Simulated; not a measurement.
## TlF: how the k-point mesh moves the results

Theory: DFT PBEsol, scalar-relativistic, plane waves, PAW.

```
Tl F
1.0
    -0.01853    2.74582    3.04113
     2.59061   -0.04145    3.06280
     2.54103    2.72307    0.00478
Tl F
1 1
Direct
  0.94133 0.01283 0.03406
  0.47483 0.52972 0.52367
```

```json
{
  "plane-wave cutoff": "420 eV",
  "occupation rule": "Gaussian smearing, 0.02 eV",
  "spin treatment": "unpolarised"
}
```

The atoms stay fixed while the k-point mesh is varied. ΔE is the energy extrapolated to zero smearing, less that of the reference run (8×8×8). The cell was strained and its atoms displaced at random, so that forces don't vanish. The meshes are Γ-centred. Spin–orbit coupling is left out. Pressure is positive in compression.

Tried: 1×1×1, 2×2×2, 4×4×4, 6×6×6, 8×8×8. From which k-point mesh on does the energy per atom stay within 100, 10 and 1 meV of the reference?

4×4×4 for 100 meV, 4×4×4 for 10 meV, 6×6×6 for 1 meV. The reference itself isn't shown to be converged. At 4×4×4, where the energy is within 10 meV, force components already agree to within 0.007 eV/Å, where the largest force is 0.079 eV/Å.

| mesh | ΔE (meV/atom) | P (GPa) | largest change of a force component (eV/Å) | gap on mesh (eV) | irreducible points |
| --- | --- | --- | --- | --- | --- |
| 1×1×1 | -1682 | -23.11 | 0.631 | 9.603 | 1 |
| 2×2×2 | 143 | 3.93 | 0.163 | 1.759 | 8 |
| 4×4×4 | 3.25 | 0.99 | 0.007 | 1.789 | 36 |
| 6×6×6 | 0.10 | 0.90 | 0.001 | 1.794 | 112 |
| 8×8×8 | 0.00 | 0.89 | 0.000 | 1.795 | 260 |

Run times: 5 timed runs behind this (PBEsol single point; inputs of 2 atoms) needed 0.26 to 2.7 s of wall time each (median 0.56 s), on 2 threads (processor not recorded). The program was a development build.
